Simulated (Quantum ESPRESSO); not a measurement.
**Cs$_{3}$InCl$_{6}$: field gradients at the nuclei**

```
Cs3InCl6
1.0
    0.00000     5.81550     5.81550
    5.81550     0.00000     5.81550
    5.81550     5.81550     0.00000
Cs In Cl
3 1 6
Direct
  0.75000   0.75000   0.75000
  0.25000   0.25000   0.25000
  0.50000   0.50000   0.50000
  0.00000   0.00000   0.00000
  0.78083   0.21917   0.21917
  0.21917   0.78083   0.78083
  0.21917   0.78083   0.21917
  0.78083   0.21917   0.78083
  0.21917   0.21917   0.78083
  0.78083   0.78083   0.21917
```
The cell comes from the Materials Project (a computed structure). It is Cs3InCl6 in Fm-3m; whether this form has been observed was not checked. Stability against distortions was not tested.

Computed: field gradients by PBE PAW (JTH datasets; density from pw.x of a modified build of Quantum ESPRESSO, gradients reconstructed from it by a script), 25 Ha, k-mesh 4×4×4 through Γ.

| site | site symmetry | Vzz (10²¹ V/m²) | η_Q | ∣C_Q∣ (MHz) |
|---|---|---|---|---|
| Cs1 (atoms 1, 2) | -43m | 0 | – | 0 (¹³³Cs) |
| Cs2 (atom 3) | m-3m | 0 | – | 0 (¹³³Cs) |
| In (atom 4) | m-3m | 0 | – | 0 (¹¹⁵In) |
| Cl (atoms 5, 6, 7, 8, 9, 10) | 4mm | 11.06 | 0.00 | 21.8 (³⁵Cl) |

Quadrupole moments taken as inputs (sizes, barn, from the tables of PySCF and pymatgen): ¹³³Cs 0.00343, ¹¹⁵In 0.77, ³⁵Cl 0.0817.

Convention: |Vzz| is the largest principal value, η_Q = (Vxx − Vyy)/Vzz, |C_Q| = |eQVzz/h|. Cores are frozen. Against all-electron runs on small test molecules, this scheme's |Vzz| missed by −3 to −9 % on Cl.
